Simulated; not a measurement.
SiO2 (space group Fd-3m)

```xyz
6
Lattice="0.0000 3.7006 3.7006 3.7006 0.0000 3.7006 3.7006 3.7006 0.0000" Properties=species:S:1:pos:R:3 pbc="T T T"
Si     5.5510     5.5510     5.5510
Si     3.7006     3.7006     3.7006
O      2.7755     2.7755     4.6258
O      2.7755     4.6258     2.7755
O      4.6258     4.6258     4.6258
O      4.6258     2.7755     2.7755
```

The slice is a {111} plane (indices of the conventional cell) through the point (0.750, 0.750, 0.750) (fractional), spanned by u = [100] and v = [-1 2 0] in vectors of this cell: u (5.23 Å) and v (9.06 Å, at 90° to u). It covers one period; positions are fractions (u, v).

Method: r2SCAN (plane waves to 500 eV, PAW, scalar-relativistic). k mesh 8×8×8. Near the nuclei the fields are pseudised (PAW); where an atom keeps semicore shells as valence, they peak there. SiO2 was relaxed with its symmetry unable to fall. This is a high-temperature form of SiO2.

Q: Sketch the electron localisation function (ELF) on this plane as a map.

A: 
```
v \ u  0.00  0.12  0.25  0.38  0.50  0.62  0.75  0.88
-----  ----  ----  ----  ----  ----  ----  ----  ----
0.96   0.07  0.72  0.82  0.70  0.04  0.70  0.82  0.72
0.86   0.08  0.66  0.81  0.65  0.11  0.65  0.81  0.66
0.75   0.01  0.03  0.03  0.35  0.73  0.35  0.03  0.03
0.64   0.00  0.01  0.19  0.76  0.82  0.76  0.19  0.01
0.54   0.01  0.29  0.36  0.11  0.10  0.11  0.36  0.29
0.43   0.07  0.76  0.81  0.80  0.08  0.80  0.81  0.76
0.32   0.10  0.26  0.62  0.47  0.04  0.47  0.62  0.25
0.21   0.83  0.69  0.07  0.00  0.00  0.00  0.07  0.69
0.11   0.83  0.65  0.07  0.01  0.00  0.01  0.07  0.65
0.00      x  0.38  0.73  0.55  0.03  0.55  0.73  0.38
```

Values: electron localisation function (ELF). Points within 0.3 Å of a nucleus are blanked (x), as the pseudised field means little there.
